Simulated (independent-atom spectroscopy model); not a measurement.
Simulated microprobe data: single-scattering Monte Carlo (8000 tracks, Dirac elastic cross sections, Joy-Luo stopping), k-ratios against notional pure-element standards, absorption on the way out, no fluorescence or Coster-Kronig feeding. H to Be give no line.

Question: At 10 keV and take-off angle 52.5° a compound of density 13.451 g/cm³ gives the k-ratios Zr Lα 0.315, Os Mα 0.645. It holds only these elements. What is its simplest formula?

Answer: The composition follows by iterating the matrix correction: ZrOs, with mass fractions Zr 32.4 %, Os 67.6 %. The matrix corrections, mass fraction over k-ratio, are Zr 1.03, Os 1.05; the escaping fractions of the generated X-rays are Zr 0.79, Os 0.89.

Run: 0.43 s of CPU time on 1 thread of Intel(R) Xeon(R) Processor @ 2.60GHz (shared host), peak memory 0.87 GiB. The time includes the standards where they had not yet been cached.
